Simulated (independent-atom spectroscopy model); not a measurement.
**Li₄H₃ClO₃: core-loss edges**

Material: Li₄H₃ClO₃, density 1.442 g/cm³ (from a DFT-relaxed cell). Simulated for a thin specimen: atoms × partial cross section (first Born approximation, Dirac-Hartree-Slater continuum), single scattering, no white lines or giant resonances. Listed are K, p, d and f edges from 35 to 3200 eV; where a pair is split by more than 0.35 of the window only the lower edge is given, and overlap of windows is ignored.

Conditions: 300 keV beam, collection semi-angle 20 mrad, window 50 eV.

```
edge (eV)  assignment  relative intensity  cross section (b)
       55        Li K               100.0              50600
      200     Cl L2,3                10.4              21000
      532         O K                 1.3                908
```

Task: How do the shares of the listed intensity compare with the atomic fractions?

Result: Li: 89.5 % of the intensity, 36.4 % of the atoms; Cl: 9.3 % of the intensity, 9.1 % of the atoms; O: 1.2 % of the intensity, 27.3 % of the atoms. Partial cross sections fall steeply with edge energy. No peak is listed for H (not excited, outside the range or under the cut).
